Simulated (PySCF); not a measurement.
A molecule has these computed properties:

* **orbital gap (PBE/def2-TZVP, PySCF; gas phase, geometry B3LYP-D3(BJ)/def2-SVP)**: 3.50 eV
* **dipole moment (B3LYP/def2-TZVP, PySCF; gas phase, geometry B3LYP-D3(BJ)/def2-SVP)**: 1.50 D
* **orbital gap (B3LYP/def2-TZVP, PySCF; gas phase, geometry B3LYP-D3(BJ)/def2-SVP)**: 5.40 eV
* **highest occupied level (B3LYP/def2-TZVP, PySCF; gas phase, geometry B3LYP-D3(BJ)/def2-SVP)**: -7.17 eV
* **mean static polarisability (PBE/def2-TZVP, PySCF; gas phase, geometry B3LYP-D3(BJ)/def2-SVP)**: 50.2 bohr³
* **dipole moment (PBE/def2-TZVP, PySCF; gas phase, geometry B3LYP-D3(BJ)/def2-SVP)**: 1.52 D
* **mean static polarisability (B3LYP/def2-TZVP, PySCF; gas phase, geometry B3LYP-D3(BJ)/def2-SVP)**: 49.0 bohr³
* **highest occupied level (PBE/def2-TZVP, PySCF; gas phase, geometry B3LYP-D3(BJ)/def2-SVP)**: -6.05 eV

**Question.** To which candidate do these values belong?
(A) C2H5NOSi (SMILES C[SiH2]N=C=O)
(B) C2H7FOSi (SMILES CC[SiH](O)F)
(C) C3H6N2Si (SMILES CC1=NC=N[SiH2]1)
(D) C3H4N2O (SMILES C1=NC=NCO1)

**Answer.** D, C3H4N2O (SMILES C1=NC=NCO1). The others differ: C2H5NOSi (SMILES C[SiH2]N=C=O) has orbital gap 6.65 eV (PBE/def2-TZVP, PySCF; gas phase, geometry PBE0-D3(BJ)/def2-SVP) and highest occupied level -7.11 eV (PBE/def2-TZVP, PySCF; gas phase, geometry PBE0-D3(BJ)/def2-SVP); C2H7FOSi (SMILES CC[SiH](O)F) has orbital gap 6.77 eV (PBE/def2-TZVP, PySCF; gas phase, geometry PBE-D3(BJ)/def2-SVP) and highest occupied level -7.13 eV (PBE/def2-TZVP, PySCF; gas phase, geometry PBE-D3(BJ)/def2-SVP); C3H6N2Si (SMILES CC1=NC=N[SiH2]1) has dipole moment 2.46 D (PBE/def2-TZVP, PySCF; gas phase, geometry PBE0-D3(BJ)/def2-SVP) and mean static polarisability 74.5 bohr³ (PBE/def2-TZVP, PySCF; gas phase, geometry PBE0-D3(BJ)/def2-SVP).
